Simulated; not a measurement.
An input:

Input:
```yaml
crystal:
  lattice:
    - [0.0, 2.83, 2.83]
    - [2.83, 0.0, 2.83]
    - [2.83, 2.83, 0.0]
  atoms:
    - { symbol: Ge, position: [0.5, 0.5, 0.5] }
    - { symbol: Ge, position: [0.75, 0.75, 0.75] }
kpoints:
  mp_grid: { grid: [7, 7, 7] }
basis: { xc_grid: 2 }
hamiltonian:
  xc: pbe
  dispersion: d3bj
  pseudopotentials: { paw: { folder: ./paw }, kind: paw }
scf:
  occupations: { method: gaussian, width: 0.05 }
relax:
  f_tol: 0.02
  max_steps: 150
  cell: {}
output: { eigenvalues: true }
```

**Question.** How many symmetry operations and irreducible k-points will the run report?

**Answer.** 48 operations, 20 of 343 k-points.

**Question.** With a cutoff of 420 eV, how many plane waves at Γ?

**Answer.** 893.

It took about 4 core-seconds (a rough figure) on shared server cores.

Space group Fd-3m (diamond). Symmetry was held in the PBE+D3(BJ) relaxation.

Potentials: the earlier of the program's two PAW sets.

The program is a plane-wave DFT code.
